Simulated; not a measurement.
Level of theory: DFT, PBEsol, scalar-relativistic, no spin polarisation; plane waves to 420 eV with PAW datasets, 8×8×8 k-mesh, Gaussian smearing of 0.05 eV. The datasets are the program's generated set soft_2.

A crystal of composition XPdSi, relaxed at this level of theory, gives this pattern between 10° and 80°.

Cu Kα1 powder pattern (kinematic, no thermal factors).
```json
{"2θ (°)": "23.68", "relative intensity": "37"}
{"2θ (°)": "23.73", "relative intensity": "3"}
{"2θ (°)": "33.77", "relative intensity": "100"}
{"2θ (°)": "41.64", "relative intensity": "41"}
{"2θ (°)": "48.47", "relative intensity": "6"}
{"2θ (°)": "48.49", "relative intensity": "3"}
{"2θ (°)": "48.55", "relative intensity": "9"}
{"2θ (°)": "54.65", "relative intensity": "26"}
{"2θ (°)": "54.71", "relative intensity": "8"}
{"2θ (°)": "65.77", "relative intensity": "5"}
{"2θ (°)": "65.84", "relative intensity": "21"}
{"2θ (°)": "70.98", "relative intensity": "24"}
{"2θ (°)": "71.03", "relative intensity": "4"}
{"2θ (°)": "76.00", "relative intensity": "7"}
```

Question: Which lattice and cell does the pattern come from?

Answer: Hexagonal, space group P-6m2 (No. 187), a = 4.334 Å, b = 4.334 Å, c = 3.747 Å, α = 90.00°, β = 90.00°, γ = 120.00°. The line positions fix the lattice at most, not the space group, and lines under 1 % of the strongest aren't listed; this is the group of the computed cell.

A compound XPdSi has these computed properties.

```yaml
Band_gap: zero (metallic)
Density_of_states_at_the_Fermi_level: 0.49 states/(eV·atom)
f_electrons_orthogonalised_atomic_orbitals: X 0.58
Formation_energy_from_the_elements_0_K_uncorrected: -0.96 eV/atom
Bulk_modulus_Birch–Murnaghan: 121 GPa
Pressure_derivative_B0′: 3.9
```

Sites: X on 1a, Pd on 1f, Si on 1d.

Question: Which element is X?
A. Pa
B. Th
C. Ra
D. Ac

Answer: B. X is Th, so the compound is ThPdSi.

The structure was built from a prototype; whether the compound forms in it isn't claimed.

For elements this heavy, spin–orbit coupling would shift levels and gaps; it isn't included here.

Wall times with 3 atoms in the input, where recorded: PBEsol fixed-volume relaxation (4 runs), 6.3 to 7.7 s each; PBEsol single point, 9.3 s. They ran on 4 threads of Arm Neoverse V2. Launch command: `dft run input.yaml --threads 4 --pin off --max-ram 4096MiB --backend cpu --events-out ev --progress --plain --runs-dir out`. This isn't a like-for-like benchmark. The hosts were shared, and the program was a development build.
